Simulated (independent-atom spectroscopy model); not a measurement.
**X-ray reflectivity of LiF / IrO₂ / SiO₂**

Calculated: specular X-ray reflectivity by Parratt recursion with Névot-Croce roughness and Henke factors; no beam divergence or background; θ is the grazing angle of incidence, not 2θ. Photon energy 17479.3 eV; layers from the top.

```tsv
layer	density (g/cm³)	thickness (nm)	roughness of its top (nm)
LiF	2.6	3.87	0.14
IrO₂	10.33	19	0.13
SiO₂	2.2	substrate	0.88
```

```
θ (°)  log₁₀ R
 0.07    -0.01
 0.09    -0.02
 0.11    -0.03
 0.13    -0.04
 0.15    -0.07
 0.17    -0.12
 0.19    -0.27
 0.21    -0.91
 0.23    -1.36
 0.25    -1.27
 0.27    -1.85
 0.29    -3.33
 0.31    -2.17
 0.33    -2.00
 0.35    -2.23
 0.37    -2.95
 0.39    -2.95
 0.41    -2.43
 0.43    -2.38
 0.45    -2.65
 0.47    -3.07
 0.49    -2.87
 0.51    -2.67
 0.53    -2.74
 0.55    -3.03
 0.57    -3.25
 0.59    -3.13
 0.61    -3.08
 0.63    -3.22
 0.65    -3.51
 0.67    -3.70
 0.69    -3.66
 0.71    -3.68
 0.73    -3.86
 0.75    -4.16
 0.77    -4.40
 0.79    -4.39
 0.81    -4.32
 0.83    -4.30
 0.85    -4.34
 0.87    -4.38
 0.89    -4.34
 0.91    -4.24
 0.93    -4.17
 0.95    -4.16
 0.97    -4.17
 0.99    -4.17
 1.01    -4.16
 1.03    -4.16
 1.05    -4.19
 1.07    -4.24
 1.09    -4.28
 1.11    -4.33
 1.13    -4.38
 1.15    -4.46
 1.17    -4.55
 1.19    -4.65
 1.21    -4.75
 1.23    -4.86
 1.25    -4.98
```

The reflectivity stays below one half from 0.21° on. Away from its ends the grid shows 8 minima deeper than 0.02 in log₁₀ R, and log₁₀ R is -5.0 at 1.25°.
